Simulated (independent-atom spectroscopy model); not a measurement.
**Angle-resolved photoemission from 1.6 nm Al₂O₃ on SiO₂**

Simulated: angle-resolved photoelectron peak ratio of a uniform film on a substrate, with effective attenuation lengths from TPP-2M inelastic mean free paths (nominal band gaps) corrected for elastic scattering by the single-scattering albedo, Dirac-Hartree-Slater cross sections, magic-angle geometry in the dipole approximation. Angles are from the surface normal. Film Al₂O₃ (3.89 g/cm³) on SiO₂ (2.2 g/cm³), photon energy 1486.7 eV, peaks Al 2s (film) and Si 2s (substrate).

Attenuation lengths: 2.83 nm for the film peak in the film, 2.77 nm for the substrate peak in the film and 3.46 nm in the substrate.

The ratio is R = R∞·[1 − exp(−d/(L_f cos θ))]/exp(−d/(L_s cos θ)), with L_f and L_s the first two lengths and R∞ = 1.346 the ratio of the bulk signals, which holds the third.

```csv
emission angle (°),film/substrate ratio
0,1.04
10,1.06
20,1.13
30,1.26
40,1.49
45,1.68
50,1.93
55,2.31
```
